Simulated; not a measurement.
AlPd:
```
AlPd
1.0
    3.05103     0.00000     0.00000
    0.00000     3.05103     0.00000
    0.00000     0.00000     3.05103
Pd Al
1 1
Direct
  0.00000   0.00000   0.00000
  0.50000   0.50000   0.50000
```

Relaxed with r²SCAN.

**Question.** Map the electron localisation function on the plane through (0.000, 0.000, 0.000) spanned by u = [1, 0, 0] and v = [0, 1, 1] in lattice vectors, from r²SCAN in a plane-wave PAW code.

**Answer.** x is the fraction of u, y of v (the angle between them is 90°; rows are the nearest grid lines); atoms in the plane: Pd at (0.00, 0.00), Al at (0.50, 0.50).
```
|-+%@%+-----+%@%+-|
|+*%@%+-----+%@%*+|
|%%@@#=-===-=#@@%%|
|@@@#+==+++==+#@@@|
|%#*+==+*#*+==+*#%|
|++==+*#%%%#*+==++|
|===+#%@%%%@%#+===|
|++*#@@%*+*%@@#*++|
|**#%%#-. .-#%%#**|
|##%%*-     -*%%##|
|#%%#=.  .  .=#%%#|
|%%%#=  . .  =#%%%|
|#%%#=.  .  .=#%%#|
|##%%*-     -*%%##|
|**#%%#-. .-#%%#**|
|++*#@@%*+*%@@#*++|
|===+#%@%%%@%#+===|
|++==+*#%%%#*+==++|
|%#*+==+*#*+==+*#%|
|@@@#+==+++==+#@@@|
|%%@@#=-===-=#@@%%|
|+*%@%+-----+%@%*+|
|-+%@%+-----+%@%+-|
```
Scale: ten equal steps from 0.012 (start of ' ') to 0.554 (end of '@'), in the order ' .:-=+*#%@'; x runs from 0.000 to 1.00, y from 0.000 (bottom) to 1.00 (top).

The density is the valence pseudo-density with augmentation charge, so density and ELF within about 1 Å of a nucleus are not all-electron values.

Space group Pm-3m (CsCl type). The start of the workflow was typed in or built on a structure type; the Crystallography Open Database copy checked does not list it. Whether it is the stable phase at ambient conditions was not checked. The r²SCAN relaxation kept the symmetry of its start; whether a distortion lowers the energy is not shown. The run is not spin-polarised.

Potentials: the later of the program's two PAW sets.
